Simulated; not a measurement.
Given:

CdSe:
```
CdSe
1.0
    0.00000     2.86856     2.86856
    2.86856     0.00000     2.86856
    2.86856     2.86856     0.00000
Cd Se
1 1
Direct
  0.00000   0.00000   0.00000
  0.50000   0.50000   0.50000
```

This is the PBE-relaxed structure.

Q: All from PBE in a plane-wave PAW code, unless another level is named. Estimate the formation energy from the elements (no fitted shifts).

A: -485 meV/atom.

Q: And the Z2 indices of the occupied bands with spin–orbit coupling?

A: 0;(000).

Q: Next, the gap with spin–orbit coupling?

A: none (metallic).

Space group Fm-3m (rock salt). This is a known high-pressure phase of the composition, computed here at zero pressure and temperature. Symmetry was held in the PBE relaxation; of distortions, only those at the zone centre were tested. The references are the lowest solids computed at this level, not always the standard phases. Spin–orbit coupling is left out wherever it is not named.

Potentials: the later of the program's two PAW sets.
